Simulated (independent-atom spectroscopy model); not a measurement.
## KNbCu₂Se₄: ion backscattering

Material: KNbCu₂Se₄, density 4.694 g/cm³ (from a cell in the Crystallography Open Database). Calculated for a thin film: kinematic factor at the mean atomic weight, Rutherford cross section in the laboratory frame with L'Ecuyer screening, area = atoms × cross section. Energy loss, isotope splitting and nuclear resonances are left out, resolution is ideal, and atoms about as light as the ion give no peak.

Input settings:

```yaml
task: "rbs"
elements: ["K", "Nb", "Cu", "Se"]
counts: [1, 1, 2, 4]
density: 4.694   # g/cm^3
ion: "He"
ion_energy: 2.0   # MeV
scattering_angle: 170   # deg
```

Conditions: 2 MeV ⁴He ions, scattering angle 170°.

| energy (keV) | assignment | relative intensity | kinematic factor | cross section (b/sr) |
| --- | --- | --- | --- | --- |
| 1330 | K | 7.7 | 0.6651 | 0.464 |
| 1557 | Cu | 36.3 | 0.7785 | 1.09 |
| 1635 | Se | 100.0 | 0.8176 | 1.50 |
| 1685 | Nb | 36.3 | 0.8427 | 2.19 |
